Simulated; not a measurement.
TiPbO$_{3}$ (tetragonal-perovskite type, space group P4mm)

```
TiPbO3
1.0
    3.83905     0.00000     0.00000
    0.00000     3.83905     0.00000
    0.00000     0.00000     4.78148
Ti Pb O
1 1 3
Direct
  0.50000   0.50000   0.48107
  0.00000   0.00000   0.04008
  0.50000   0.50000   0.84497
  0.50000   0.00000   0.36994
  0.00000   0.50000   0.36994
```

Two-dimensional scan of atom 5 (O, nearest neighbour Ti at 1.992 Å; its periodic images, 3.8 Å or more away, move with it): u runs along (1.000, 0.000, 0.000), v along (0.000, 0.000, 1.000) (Cartesian). Cell and other atoms are fixed.

All values below come from PBE (plane waves to 420 eV, PAW, scalar-relativistic). k mesh 7×7×6 (Γ-centred), Fermi-Dirac smearing 0.05 eV. Points where atoms come too close for the PAW data are left out (x in tables, blank in figures). Fu and Fv are the components of the force on the atom. Spin-orbit coupling is left out, though Pb is heavy. TiPbO3 is run without spin polarisation. TiPbO3 was relaxed with its symmetry unable to fall.

Problem. Estimate the Fv (eV/Å) for all points of the grid u = -0.300, -0.150, 0.000, 0.150, 0.300 by v = -0.300, -0.150, 0.000, 0.150, 0.300.

Solution. Fv (eV/Å), with u across and v down:

```tsv
v \ u	-0.300	-0.150	0.000	0.150	0.300
-0.300	1.36	1.96	2.13	1.96	1.36
-0.150	0.15	0.79	0.95	0.79	0.15
0.000	-0.78	-0.15	0.00	-0.15	-0.78
0.150	x	-0.86	-0.74	-0.86	x
0.300	x	-1.38	-1.31	-1.38	x
```

(A displaced cell: forces are minus the slopes of the energy, force constants its curvatures, and phonons follow from these.)
